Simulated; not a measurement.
Ta2O5:
```yaml
crystal:
  lattice:
    - [3.83932, 0.00000, 0.00000]
    - [0.00000, 3.85882, 0.00000]
    - [-1.91710, 0.00000, 6.50126]
  atoms:
    - { symbol: Ta, position: [0.64616, 0.00000, 0.79225] }
    - { symbol: Ta, position: [0.35384, 0.00000, 0.20775] }
    - { symbol: O, position: [0.64990, 0.50000, 0.79913] }
    - { symbol: O, position: [0.35010, 0.50000, 0.20087] }
    - { symbol: O, position: [0.18523, 0.00000, 0.87028] }
    - { symbol: O, position: [0.81477, 0.00000, 0.12972] }
    - { symbol: O, position: [0.50000, 0.00000, 0.50000] }
```

x, y and z are the axes in which the lattice vectors are written.

Task: Give the high-frequency dielectric tensor and the Born effective charge tensors of the independent atoms from DFPT, plane-wave PAW PBEsol.

Result: 
ε∞:
```
4.72  0.00  0.00
0.00  6.71  0.00
0.00  0.00  4.75
```
Z* of atom 1 (Ta), rows: field, columns: displacement, in e:
```
 6.86   0.00   0.00
 0.00  10.04   0.00
 0.00   0.00   7.04
```
Z* of atom 3 (O), rows: field, columns: displacement, in e:
```
-1.28   0.00   0.00
 0.00  -7.90   0.00
 0.00   0.00  -1.24
```
Z* of atom 5 (O), rows: field, columns: displacement, in e:
```
-5.20   0.00   0.00
 0.00  -1.45   0.00
 0.00   0.00  -2.51
```
Z* of atom 7 (O), rows: field, columns: displacement, in e:
```
-0.74   0.00   0.00
 0.00  -1.38   0.00
 0.00   0.00  -6.58
```

Space group Cmmm. The workflow started from a Materials Project entry (that database holds measured and hypothetical structures alike); the Crystallography Open Database copy checked does not list it. COD files the formula under space group No. 49. Its standing as an ambient phase is unchecked. The cell was relaxed with PBEsol under the symmetry of its start; phonons show weakly imaginary modes. The run is not spin-polarised. Spin–orbit coupling is left out wherever it is not named.

Potentials: the earlier of the program's two PAW sets. The files were generated under PBE; for other functionals the program regenerates the frozen cores, and for LDA and PBEsol the local potential too.
